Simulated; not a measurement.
input.yaml

```yaml
crystal:
  lattice:
    - [5.1069963271, 0.0, 0.0]
    - [0.0, 2.9990795963, 0.0]
    - [0.0, 0.0, 4.5349672637]
  atoms:
    - { symbol: Ru, position: [0.25, 0.0, 0.181918524] }
    - { symbol: Ru, position: [0.75, 0.0, 0.818081476] }
    - { symbol: Sn, position: [0.25, 0.5, 0.6911642621] }
    - { symbol: Sn, position: [0.75, 0.5, 0.3088357379] }
basis:
  ecutwfc: 420
kpoints:
  mp_grid: { grid: [8, 14, 10] }
hamiltonian:
  xc: pbe
scf:
  occupations: { method: gaussian, width: 0.1 }
output:
  forces: true
  stress: true
  eigenvalues: true
```

Run as
```bash
dft run input.yaml --threads 1 --pin off --max-ram 1331MiB --backend cpu --events-out ev --progress --plain --runs-dir out
```

All numbers below come from DFT PBE, scalar-relativistic, plane waves, PAW.

Part of what the program printed, abridged:

```
Pseudopotentials: kind: paw
Pseudopotential: Ru, paw, valence charge 16, recommended cutoff 420 eV (normal)
Pseudopotential: Sn, paw, valence charge 14, recommended cutoff 420 eV (normal)
Functional definition: PBE
Crystal: 4 atoms, lattice volume = 69.459 Å³
Basis set: ecut = 420 eV, 1349 PW (Γ), exchange–correlation on 72×48×64 points (8 copies of the dense FFT grid, shifted against one another)
Bands: 36, of which v1, the nominal top of the filled ones, is band 30 counted from 1 (29 counted from 0)
Symmetry: 8 space group operations
Space group: Pmma (ITA 51), of the structure as read, at distance tolerance 4.1e-5 Å
k-points: 240 of 1120
Initial density: superposition of atomic densities (neutral atoms: chi_scale 0, normalization atom), corrected by the library's trained network
Initial wavefunctions: pseudopotential atomic-orbital guess
Functional: x = pbe(κ = 0.804, μ = 0.21951497), c = pbe(β = 0.06672455)
SCF iter   1: F=—  HF=-23805.018187 eV  |F-HF|=—  |Δ(HF+E_count)|=         —  Δρ=8.65e-3  dr2=1.98e-2  ethr=1.77e-3  ⟨swp⟩=6.3  Hψ=34612  notcnv=0
SCF iter   2: F=—  HF=-23805.016301 eV  |F-HF|=—  |Δ(HF+E_count)|=   1.89e-3  Δρ=4.59e-3  dr2=6.85e-3  ethr=3.30e-5  ⟨swp⟩=1.5  Hψ=10742  notcnv=0
SCF iter   3: F=—  HF=-23805.015279 eV  |F-HF|=—  |Δ(HF+E_count)|=   1.02e-3  Δρ=5.62e-4  dr2=2.74e-4  ethr=1.14e-5  ⟨swp⟩=2.0  Hψ=10353  notcnv=0
SCF iter   4: F=—  HF=-23805.015217 eV  |F-HF|=—  |Δ(HF+E_count)|=   6.23e-5  Δρ=1.72e-4  dr2=2.47e-5  ethr=4.56e-7  ⟨swp⟩=2.1  Hψ=12749  notcnv=0
SCF iter   5: F=—  HF=-23805.015258 eV  |F-HF|=—  |Δ(HF+E_count)|=   4.08e-5  Δρ=4.77e-5  dr2=1.42e-6  ethr=4.11e-8  ⟨swp⟩=2.2  Hψ=14608  notcnv=0
SCF iter   6: F=—  HF=-23805.015258 eV  |F-HF|=—  |Δ(HF+E_count)|=   1.08e-7  Δρ=1.40e-5  dr2=1.20e-7  ethr=2.36e-9  ⟨swp⟩=2.0  Hψ=14079  notcnv=0
SCF iter   7: F=-23805.015258 eV  HF=-23805.015258 eV  |F-HF|=1.06e-9  |Δ(HF+E_count)|=   6.28e-9  Δρ=3.69e-6  dr2=8.34e-9  ethr=1.67e-10  ⟨swp⟩=7.1  Hψ=33005  notcnv=0
SCF 1 converged in 7 iterations: F = -23805.015258 eV  dr2 = 8.34e-9
SCF converged after 7 iterations
Free energy (F): -23805.015258 eV
Harris-Foulkes:  -23805.015258 eV  (|F-HF|=1.06e-9)
Internal energy: -23805.000067 eV  (E = F + TS)
E sigma→0 (E₀):  -23805.007662 eV
Entropy (-TS):   -0.015191 eV (-3.798 meV/atom)
Fermi energy:    17.960291 eV
--- Per-component energies (eV) ---
  E_band       = -225.556624
  E_kinetic    = 1412.909068
  E_local      = -4122.986608  (includes V_loc(G=0)·N_el)
  E_nonlocal   = 629.748610
  E_hartree    = 1847.978386
  E_xc         = -1145.957540
  E_vxc        = -671.006885  (∫ρ·V_xc dr)
  E_paw        = -15204.832253  (= ΣΔE_a)
  E_vpaw       = -1170.175909  (= ΣTr[D̂ρ^β])
  E_aug_tail   = -0.000344  (compensation charges beyond the density's cutoff)
  E_ewald      = -7221.859386
  E_smearing   = -0.015191  (= −TS)
--- Forces (eV/Å), atoms counted from 1 ---
  atom   1  Ru     0.00000000     0.00000000     0.77517119
  atom   2  Ru     0.00000000     0.00000000    -0.77517119
  atom   3  Sn     0.00000000     0.00000000     0.54309451
  atom   4  Sn     0.00000000     0.00000000    -0.54309451
--- Stress (GPa, compression-positive) ---
       -5.679774       0.000000       0.000000
        0.000000      11.485309       0.000000
        0.000000       0.000000       1.464250
  P = ⅓ Tr σ = 2.4233 GPa (24.233 kbar)
--- Band table (eV; the first three rows and the last of 240) ---
  k-point 0: bands = ["-54.0949", "-54.0824", "-24.2286", "-24.1853", "-24.1788", "-24.0619", "-24.0169", "-24.0022", "-3.8102", "-3.7105", "-3.5882", "-3.5385", "-3.4916", "-3.4469", "-3.4354", "-3.4191", "-3.4150", "-3.3406", "6.3587", "9.7639", "13.5451", "14.5271", "14.9541", "15.0862", "15.3040", "16.9390", "17.2213", "17.2319", "17.4933", "17.5486", "18.0915", "18.2208", "19.7845", "21.7577", "22.3034", "23.2063"]
  k-point 1: bands = ["-54.0949", "-54.0824", "-24.2285", "-24.1863", "-24.1784", "-24.0624", "-24.0169", "-24.0024", "-3.8087", "-3.7108", "-3.5848", "-3.5349", "-3.4910", "-3.4445", "-3.4348", "-3.4196", "-3.4136", "-3.3438", "6.4380", "9.7703", "13.5194", "14.1641", "14.9021", "15.2559", "15.2764", "17.0396", "17.1851", "17.2135", "17.2272", "17.4712", "18.0822", "18.2608", "20.0011", "21.6381", "22.2271", "23.4054"]
  k-point 2: bands = ["-54.0947", "-54.0825", "-24.2282", "-24.1889", "-24.1773", "-24.0635", "-24.0170", "-24.0027", "-3.8047", "-3.7116", "-3.5753", "-3.5252", "-3.4894", "-3.4382", "-3.4333", "-3.4211", "-3.4098", "-3.3527", "6.6699", "9.7472", "13.4555", "13.5735", "14.8168", "15.2100", "15.3638", "16.7174", "17.0653", "17.2433", "17.2846", "17.3126", "18.0572", "18.1058", "20.3230", "21.3091", "22.6473", "23.9525"]
  k-point 239: bands = ["-54.0741", "-54.0741", "-24.2062", "-24.2062", "-24.1996", "-24.1996", "-24.0833", "-24.0833", "-3.6515", "-3.6515", "-3.5657", "-3.5657", "-3.5570", "-3.5570", "-3.4117", "-3.4117", "-3.2820", "-3.2820", "10.7653", "10.7653", "14.0646", "14.0646", "15.0058", "15.0058", "15.5670", "15.5670", "16.6795", "16.6795", "16.8654", "16.8654", "18.5206", "18.5206", "19.8426", "19.8426", "22.0282", "22.0282"]
```

The calculation finished and met its thresholds.

Timing: the PBE single point behind this (4 atoms in its input) needed 12 s of wall time on one thread (processor not recorded). The program was a development build.
